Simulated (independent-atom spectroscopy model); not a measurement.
Calculated: specular X-ray reflectivity by Parratt recursion with Névot-Croce roughness and Henke factors; no beam divergence or background; θ is the grazing angle of incidence, not 2θ. Photon energy 8047.8 eV (λ = 1.5406 Å).

Question: A film of MoSe₂ lies on Si (density 2.33 g/cm³, roughness 0.31 nm). What thickness, density and surface roughness give this curve?

(θ (°), log₁₀ R): (0.100, -0.01), (0.150, -0.02), (0.200, -0.03), (0.250, -0.06), (0.300, -0.11), (0.350, -0.25), (0.400, -0.64), (0.450, -1.57), (0.500, -2.08), (0.550, -1.63), (0.600, -1.66), (0.650, -1.97), (0.700, -2.65), (0.750, -3.55), (0.800, -2.76), (0.850, -2.53), (0.900, -2.59), (0.950, -2.89), (1.000, -3.57), (1.050, -4.78), (1.100, -3.56), (1.150, -3.27), (1.200, -3.27), (1.250, -3.51), (1.300, -4.05), (1.350, -6.01), (1.400, -4.39), (1.450, -3.95), (1.500, -3.87), (1.550, -4.01), (1.600, -4.40), (1.650, -5.20), (1.700, -5.14), (1.750, -4.60), (1.800, -4.43), (1.850, -4.49), (1.900, -4.73), (1.950, -5.18), (2.000, -5.49), (2.050, -5.18)

Answer: The curve was made with thickness 13.5 nm, density 6.8 g/cm³ and roughness 0.67 nm. In a fit the fringe spacing fixes the thickness, the fringe contrast, and the critical angle where the film's is the higher one, the density, and the decay at high angle the roughness. Three successive clear minima on this grid, from 1.35° to 2°, give λ/(2Δsin θ) ≈ 14 nm without a refraction correction.
